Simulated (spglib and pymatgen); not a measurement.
```cif
data_As4Fe2
_chemical_formula_sum 'Fe2 As4'
_space_group_name_H-M_alt 'Pnnm'
_space_group_IT_number 58
_space_group_name_Hall '-P 2 2n'
_cell_length_a 5.24610
_cell_length_b 5.96022
_cell_length_c 2.87388
_cell_angle_alpha 90.000
_cell_angle_beta 90.000
_cell_angle_gamma 90.000
loop_
_space_group_symop_operation_xyz
  'x, y, z'
  '-x, -y, -z'
  '-x, -y, z'
  'x, y, -z'
  'x+1/2, -y+1/2, -z+1/2'
  '-x+1/2, y+1/2, z+1/2'
  '-x+1/2, y+1/2, -z+1/2'
  'x+1/2, -y+1/2, z+1/2'
loop_
_atom_site_label
_atom_site_type_symbol
_atom_site_symmetry_multiplicity
_atom_site_Wyckoff_symbol
_atom_site_fract_x
_atom_site_fract_y
_atom_site_fract_z
_atom_site_occupancy
Fe1 Fe 2 a 0.00000 0.00000 0.00000 1
As1 As 4 g 0.17883 0.36277 0.00000 1
```

### Question
List the strongest reflections for neutron radiation (λ = 1.5401 Å).

### Answer
Simulated powder pattern, neutron, λ = 1.5401 Å (kinematic, ideal powder, no thermal factors, coherent scattering alone; the 30 strongest lines at most, above 1 %, up to 2θ = 90°):

| 2θ (°) | d (Å) | I/Imax (%) | hkl |
|---|---|---|---|
| 22.55 | 3.938 | 32 | (110) |
| 29.95 | 2.980 | 16 | (020) |
| 34.58 | 2.591 | 59 | (120) |
| 35.58 | 2.520 | 93 | (101) |
| 37.42 | 2.401 | 23 | (210) |
| 38.75 | 2.321 | 57 | (111) |
| 46.04 | 1.969 | 29 | (220) |
| 47.17 | 1.924 | 36 | (121) |
| 48.97 | 1.858 | 47 | (130) |
| 49.41 | 1.842 | 100 | (211) |
| 54.63 | 1.678 | 61 | (310) |
| 56.22 | 1.634 | 79 | (031) |
| 56.60 | 1.624 | 38 | (221) |
| 59.15 | 1.560 | 13 | (131) |
| 64.81 | 1.437 | 38 | (002) |
| 69.56 | 1.350 | 8.9 | (112) |
| 70.42 | 1.335 | 35 | (321) |
| 72.93 | 1.296 | 38 | (240) |
| 73.02 | 1.294 | 7.0 | (022) |
| 73.91 | 1.281 | 12 | (410) |
| 75.58 | 1.257 | 34 | (122) |
| 77.30 | 1.233 | 14 | (212) |
| 79.81 | 1.200 | 11 | (420) |
| 82.32 | 1.170 | 28 | (411) |
| 82.98 | 1.162 | 15 | (150) |
| 83.12 | 1.161 | 25 | (222) |
| 85.29 | 1.137 | 44 | (132) |
| 88.09 | 1.108 | 34 | (421) |
| 88.75 | 1.101 | 22 | (051) |
| 89.75 | 1.091 | 65 | (312) |

The structure is the DFT-relaxed one (GGA, GGA+U or r2SCAN) of Materials Project entry mp-2008. By spglib and pymatgen, symprec 0.01 Å.
